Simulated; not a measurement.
The relaxed structure here is a generated cell of P: the first start was made by placing the elements on the sites of a structure type, and the end has the A7 structure, which phosphorus is known to take under pressure, here relaxed at zero pressure. Known forms of P include space group No. 64.

The end point of a relaxation of P. Space group R-3m (No. 166), AFLOW prototype A_hR2_166_c (A7, as in As). All values below come from r2SCAN (plane waves to 500 eV, PAW, scalar-relativistic).

```cif
data_P2
_chemical_formula_sum 'P2'
_space_group_name_H-M_alt 'P 1'
_space_group_IT_number 1
_cell_length_a 3.68143
_cell_length_b 3.68143
_cell_length_c 3.68143
_cell_angle_alpha 56.163
_cell_angle_beta 56.163
_cell_angle_gamma 56.163
loop_
_space_group_symop_operation_xyz
  'x, y, z'
loop_
_atom_site_label
_atom_site_type_symbol
_atom_site_fract_x
_atom_site_fract_y
_atom_site_fract_z
_atom_site_occupancy
P1 P 0.27198 0.27198 0.27198 1
P2 P 0.72802 0.72802 0.72802 1
```

For P, the volume per atom comes out as 16.07 Å³, the band gap is no gap (metallic) and the density of states at the Fermi level is about 0.13 states/eV/atom (0.05 eV Fermi–Dirac broadening, 16×16×16 k-mesh). The shortest distances comes out as P–P 2.30 Å. The k-mesh is 16×16×16.

No spin polarisation in the result.

The run could not lose the symmetry of its start: the end is stationary, and may be a saddle point rather than a minimum.

It was reached from a disturbed copy of a I4/mmm (No. 139) cell, against which it lies -0.05 eV/atom.
